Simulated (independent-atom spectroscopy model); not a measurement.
# Ce₂Mg₁₇Ru₄: ion backscattering

Material: Ce₂Mg₁₇Ru₄, density 3.72 g/cm³ (from a DFT-relaxed cell). Simulated ion backscattering from a thin film (Rutherford cross sections with L'Ecuyer screening, mean atomic weights, no energy loss or resonances); ideal resolution, and atoms about as light as the ion give no peak.

Input settings:

```yaml
task: "rbs"
elements: ["Ce", "Mg", "Ru"]
counts: [2, 17, 4]
density: 3.72   # g/cm^3
ion: "H"
ion_energy: 0.1   # MeV
scattering_angle: 170   # deg
```

Conditions: 0.1 MeV ¹H ions, scattering angle 170°.

| energy (keV) | assignment | relative intensity | kinematic factor | cross section (b/sr) |
| --- | --- | --- | --- | --- |
| 84.8 | Mg | 33.7 | 0.8482 | 18.6 |
| 96.1 | Ru | 100.0 | 0.9612 | 235 |
| 97.2 | Ce | 83.7 | 0.9719 | 394 |
